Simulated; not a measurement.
K$_{2}$MnF$_{6}$:
```
K2MnF6
1.0
    0.00000     4.05937     4.05937
    4.05937     0.00000     4.05937
    4.05937     4.05937     0.00000
K Mn F
2 1 6
Direct
  0.25000   0.25000   0.25000
  0.75000   0.75000   0.75000
  0.00000   0.00000   0.00000
  0.77734   0.77734   0.22266
  0.22266   0.22266   0.77734
  0.22266   0.77734   0.77734
  0.77734   0.22266   0.22266
  0.77734   0.22266   0.77734
  0.22266   0.77734   0.22266
```
The run started spin-polarised and ended ferromagnetic.

Relaxed with r²SCAN.

Q: Give charges and volumes of the independent atoms from Bader basins, plane-wave PAW r²SCAN.

A: 

| atom | Bader charge (e) | Bader volume (Å³) |
|---|---|---|
| K1 | +0.91 | 18.6 |
| Mn3 | +2.21 | 6.1 |
| F4 | -0.67 | 14.9 |

Space group Fm-3m. The workflow started from a Materials Project entry (that database holds measured and hypothetical structures alike); the Crystallography Open Database copy checked does not list it. Whether it is the stable phase at ambient conditions was not checked. The cell was relaxed with r²SCAN under the symmetry of its start; whether a distortion lowers the energy is not shown. Spin order of the final state: ferromagnetic, chosen from 3 collinear starts compared on coarse meshes (ties went to the first, and starts can fall back to one state), not a proven ground state. Other orbital occupations within this spin state were not tried. No Hubbard U is applied.

Potentials: the later of the program's two PAW sets.
